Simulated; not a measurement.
## SrYC4: reading a single point

```
CELL_PARAMETERS angstrom
4.05615 0.00000 0.00000
-2.02807 3.51273 0.00000
0.00000 0.00000 6.45669
ATOMIC_POSITIONS crystal
C 0.66670 0.33330 0.22249
C 0.66660 0.33330 0.77751
C 0.33330 0.66670 0.30839
C 0.33340 0.66670 0.69161
Y 0.00000 0.00000 0.00000
Sr 0.00000 0.00000 0.50000
```

Method: PBE, no spin polarisation; PAW, plane waves to 420 eV, 10×10×5 Γ-centred mesh, cold occupations (width 0.2331 eV), atoms fixed.

Question: What happens at the Fermi level?

Answer: It is a metal, with about 4.1 states/eV a cell as the mean within 0.25 eV of the Fermi level, mostly C p (71 %) and Y d (16 %).

Question: Which atom feels the largest force, and which way?

Answer: The largest is on C3 (and as large on other atoms): 1.51 eV/Å, components (0.00, 0.00, -1.51). It makes 77° with the line to a nearest neighbour, C1 at 2.41 Å.

Question: Is it stable against the elements?

Answer: 1.98 eV an atom against the elements' usual phases (free molecules for gases, crystals otherwise, with no correction for O₂ or N₂), so at this geometry it isn't bound against them. Relaxing would lower it.

Question: Describe some of the short contacts.

Answer: C–C at 2.41 Å: least valence density 0.30 e/Å³ and ELF 0.39 there. C–Sr at 2.65 Å: least valence density 0.20 e/Å³ and ELF 0.11 there. C–Y at 2.75 Å: least valence density 0.19 e/Å³ and ELF 0.14 there. These are pseudo-fields; inside the PAW spheres they differ from the all-electron ones.

Origin: a known structure type with other elements, at an estimated volume, so it need not be a known compound. Caveats: many states at the Fermi level without spin polarisation, so a magnetic state may lie lower; atoms or cell far from equilibrium; wide smearing.

Timing: the run behind this (6 atoms in its input) needed 45 s of wall time on one thread (processor not recorded). The program was a development build.
